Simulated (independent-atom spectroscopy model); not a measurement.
Model calculation of the specular X-ray reflectivity by Parratt recursion with Névot-Croce roughness and Henke factors; no beam divergence or background; θ is the grazing angle of incidence, not 2θ. Photon energy 10000 eV (λ = 1.2398 Å).

Problem. A film of CaF₂ lies on SrTiO₃ (density 5.12 g/cm³, roughness 0.66 nm). What thickness, density and surface roughness give this curve?

```
θ (°)  log₁₀ R
 0.07    -0.01
 0.09    -0.01
 0.11    -0.01
 0.13    -0.02
 0.15    -0.02
 0.17    -0.03
 0.19    -0.06
 0.21    -1.71
 0.23    -0.45
 0.25    -0.31
 0.27    -2.29
 0.29    -1.12
 0.31    -1.48
 0.33    -2.46
 0.35    -1.59
 0.37    -2.00
 0.39    -2.80
 0.41    -1.98
 0.43    -2.23
 0.45    -3.31
 0.47    -2.37
 0.49    -2.39
 0.51    -3.29
 0.53    -2.83
 0.55    -2.58
 0.57    -3.07
 0.59    -3.44
 0.61    -2.84
 0.63    -3.00
 0.65    -3.86
 0.67    -3.22
 0.69    -3.06
 0.71    -3.58
 0.73    -3.79
 0.75    -3.27
 0.77    -3.43
 0.79    -4.17
 0.81    -3.63
 0.83    -3.47
 0.85    -3.91
```

Solution. The curve was made with thickness 48.7 nm, density 3 g/cm³ and roughness 0.38 nm. In a fit the fringe spacing fixes the thickness, the fringe contrast the density (the film is lighter than the substrate, whose critical angle can dominate), and the decay at high angle the roughness. Three successive clear minima on this grid, from 0.65° to 0.79°, give λ/(2Δsin θ) ≈ 51 nm without a refraction correction.
